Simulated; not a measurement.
An input:

Input:
```yaml
crystal:
  lattice:
    - [4.0144771498, 0.0, 0.0]
    - [0.0, 4.0144771498, 0.0]
    - [0.0, 0.0, 4.0144771498]
  atoms:
    - { symbol: In, position: [0.0, 0.0, 0.0] }
    - { symbol: Pt, position: [0.0, 0.5, 0.5] }
    - { symbol: Pt, position: [0.5, 0.0, 0.5] }
    - { symbol: Pt, position: [0.5, 0.5, 0.0] }
kpoints:
  mp_grid: { grid: [10, 10, 10] }
hamiltonian:
  xc: r2scan
  pseudopotentials: { kind: paw }
scf:
  occupations: { method: gaussian, width: 0.1 }
relax:
  f_tol: 0.01
  max_steps: 60
  cell: { stress_tol: 0.015 }
output: { eigenvalues: true }
```

Q: How many symmetry operations and irreducible k-points will the run report?

A: 48 operations, 56 of 1000 k-points.

Q: With a cutoff of 500 eV, how many plane waves at Γ?

A: 1647.

It took very roughly 50 core-seconds on shared server cores.

Space group Pm-3m (Cu3Au type). The first step of the workflow began from a Materials Project structure, measured or hypothetical; the Crystallography Open Database files this formula in space group No. 221, but the cells were not matched. Whether it is the stable phase at ambient conditions was not checked. The cell was relaxed with r²SCAN under the symmetry of its start; whether a distortion lowers the energy is not shown. No spin polarisation was allowed. Scalar-relativistic: spin–orbit coupling is off unless named, which matters more the heavier the elements.

Potentials: the later of the program's two PAW sets.

The program is a plane-wave DFT code.
